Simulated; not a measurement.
ScF2: rattling a relaxed structure

The cell was found from a structure generator's guess, not taken from experiment.

Computed with DFT PBE, scalar-relativistic, plane waves, PAW. Plane waves to 420 eV, a k mesh through Γ of 10×10×10 on the computed 3-atom cell and Gaussian smearing (0.10 eV); no spin polarisation.

The cell below (3 atoms, space group P4/mmm (No. 123)) is relaxed within its symmetry.

```xyz
3
Lattice="4.0619 0.0000 0.0000 0.0000 4.0619 0.0000 0.0000 0.0000 3.3744" Properties=species:S:1:pos:R:3 pbc="T T T"
Sc    2.0310    2.0310    0.0000
F     2.0310    0.0000    0.0000
F     0.0000    2.0310    0.0000
```

For the test a repeat of it with 6 atoms (edges 3.37, 4.06, 8.12 Å) was strained at random (σ = 1.5 % a component), the atoms were moved at random (σ = 0.05 Å), and all was relaxed again on a coarse 6×6×4 mesh (in the run’s order of axes) with 0.20 eV smearing, with no symmetry imposed.

An odd number of electrons in the primitive cell allows no gap without spin; a larger cell or a magnetic state could open one.

Problem. What happens?

Solution. It returns, within 1 meV/atom of the unmoved cell on that mesh and with the same symmetry when read at 0.1 Å (Pm at 0.01 Å, so small strains and shifts remain). So it is stable against the distortions that fit this cell and that this random move excites. Modes that don't fit the cell aren't tested.

Wall-clock times, where recorded: PBE single point (6 atoms), 5.7 s; PBE cell relaxation (2 runs, 3 to 6 atoms), 18 to 94 s each. They ran on one thread of Intel Xeon Platinum 8375C (Ice Lake). Launch command: `dft run input.yaml --threads 1 --pin off --max-ram 2560MiB --backend cpu --events-out ev --progress --plain --runs-dir out`. This isn't a like-for-like benchmark. The hosts were shared, so the times are rough. The program was a development build.
